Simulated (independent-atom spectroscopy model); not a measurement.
**X-ray reflectivity of MoSe₂ / GaAs**

Model calculation of the specular X-ray reflectivity by Parratt recursion with Névot-Croce roughness and Henke factors; no beam divergence or background; θ is the grazing angle of incidence, not 2θ. Photon energy 8047.8 eV; layers from the top.

```
layer  density (g/cm³)  thickness (nm)  roughness of its top (nm)
MoSe₂             6.09            30.1                       0.57
 GaAs             5.32       substrate                       0.13
```

| θ (°) | log₁₀ R |
| --- | --- |
| 0.08 | -0.01 |
| 0.11 | -0.01 |
| 0.14 | -0.02 |
| 0.17 | -0.02 |
| 0.2 | -0.03 |
| 0.23 | -0.04 |
| 0.26 | -0.05 |
| 0.29 | -0.08 |
| 0.32 | -0.16 |
| 0.35 | -0.61 |
| 0.38 | -0.95 |
| 0.41 | -1.13 |
| 0.44 | -1.53 |
| 0.47 | -1.57 |
| 0.5 | -1.64 |
| 0.53 | -1.92 |
| 0.56 | -2.12 |
| 0.59 | -2.09 |
| 0.62 | -2.15 |
| 0.65 | -2.38 |
| 0.68 | -2.58 |
| 0.71 | -2.54 |
| 0.74 | -2.53 |
| 0.77 | -2.71 |
| 0.8 | -2.95 |
| 0.83 | -2.96 |
| 0.86 | -2.89 |
| 0.89 | -2.97 |
| 0.92 | -3.21 |
| 0.95 | -3.36 |
| 0.98 | -3.27 |
| 1.01 | -3.24 |
| 1.04 | -3.39 |
| 1.07 | -3.65 |
| 1.1 | -3.68 |
| 1.13 | -3.56 |
| 1.16 | -3.58 |
| 1.19 | -3.79 |
| 1.22 | -4.03 |
| 1.25 | -3.95 |

The reflectivity stays below one half from 0.35° on. Away from its ends the grid shows 6 minima deeper than 0.02 in log₁₀ R, and log₁₀ R is -3.9 at 1.25°.
